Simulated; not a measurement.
In the unnamed program at the PBEsol level (PAW), Bi in the simple cubic structure (Pm-3m) relaxes to a = 3.219 Å. Bi has 6 nearest neighbours from 3.22 Å (octahedral).

Electronic character: metallic (no gap). Gap from PBEsol with spin–orbit coupling: none (metallic).

The bulk modulus is 53.4 GPa. The relaxed-ion elastic constants in GPa are C11 = 130, C12 = 15.7, C44 = 5.7. The elastic constants imply a Debye temperature near 135 K.

The start of the workflow was typed in or built on a structure type; neither database checked (COD, Materials Project) lists it. It is not the phase usual at ambient conditions (space group No. 166). Symmetry was held in the PBEsol relaxation; its stability against distortions is not shown here. As this level gives no gap, shear constants depend on the k-mesh and smearing (Fermi–Dirac, 0.1 eV here). Scalar-relativistic: spin–orbit coupling is off unless named, which matters more the heavier the elements.

Potentials: the earlier of the program's two PAW sets. The files were generated under PBE; for other functionals the program regenerates the frozen cores, and for LDA and PBEsol the local potential too.
